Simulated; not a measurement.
## MnZn: a sweep of one setting

```
CELL_PARAMETERS angstrom
2.99917 0.00000 0.00000
0.00000 2.99917 0.00000
0.00000 0.00000 2.99917
ATOMIC_POSITIONS crystal
Mn 0.00000 0.00000 0.00000
Zn 0.50000 0.50000 0.50000
```

Atoms are numbered in the order listed.

The conventional cell has a = 2.999 Å, b = 2.999 Å, c = 2.999 Å, α = 90.00°, β = 90.00°, γ = 90.00°. Mn (atom 1) is surrounded by 8 Zn at 2.60 Å. Around Zn (atom 2) lie 8 Mn at 2.60 Å.

The cell is the one relaxed in the Materials Project (mp-11503), not relaxed further here; entries there can be hypothetical.

Other magnetic orders may lie lower; this is the state that the run reached.

The calculation used DFT, r2SCAN, PAW with the program's default frozen-core files, scalar-relativistic.

Settings: a Γ-centred 12×12×12 k mesh, Fermi–Dirac smearing of 0.03 eV, cutoff 500 eV, spin-polarised from start moments Mn1 4 μB; the PAW files were made with PBE, and the program remakes their frozen cores for this functional. One setting is then changed at a time.

P includes the program's estimate of the Pulay (finite-basis) term, listed apart; without it the pressure would be far more sensitive to the cutoff.

```tsv
PAW cutoff (eV)	free energy less the base's (meV/atom)	P (GPa)	Pulay term in P (GPa)	moment (μB)
500 (base)	0.0	6.25	0.08	3.653
150	41524	26.68	1682.93	3.351
300	?	7.25	?	3.653
500	0.0	6.25	0.08	3.653
600	-1.1	6.28	0.03	3.654
800	-2.3	6.27	0.02	3.654
```

**Question.** What belongs in the row "300", column "Pulay term in P (GPa)"?

**Answer.** 15.05.

**Question.** Give the missing entry: row "300", column "free energy less the base's (meV/atom)".

**Answer.** 120.

Timing: 6 timed runs behind this (inputs of 2 atoms) took 6.4 to 37 s of wall time each (median 10 s), on one thread (processor not recorded). The program was a development build.
